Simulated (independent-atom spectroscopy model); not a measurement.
Calculated: angle-resolved photoelectron peak ratio of a uniform film on a substrate, with effective attenuation lengths from TPP-2M inelastic mean free paths (nominal band gaps) corrected for elastic scattering by the single-scattering albedo, Dirac-Hartree-Slater cross sections, magic-angle geometry in the dipole approximation. Angles are from the surface normal. Film La₂O₃ (6.01 g/cm³) on InP (4.81 g/cm³), photon energy 9251.7 eV, peaks La 2p3/2 (film) and In 2p3/2 (substrate).

Attenuation lengths: 4.99 nm for the film peak in the film, 6.99 nm for the substrate peak in the film and 8.48 nm in the substrate.

Q: The model is R = R∞·[1 − exp(−d/(L_f cos θ))]/exp(−d/(L_s cos θ)), with L_f and L_s the lengths of the film and substrate peaks in the film, and R∞ = 1.246 the ratio of the two bulk signals. How thick is the film?

```
emission angle (°)  film/substrate ratio
                 0                 0.143
                10                 0.146
                20                 0.153
                30                 0.166
                40                 0.189
                45                 0.205
                50                 0.226
                55                 0.255
```

A: d = 0.56 nm. At normal emission 1 − exp(−d/L_f) = 0.106 and exp(−d/L_s) = 0.923, which gives R ≈ 0.143.
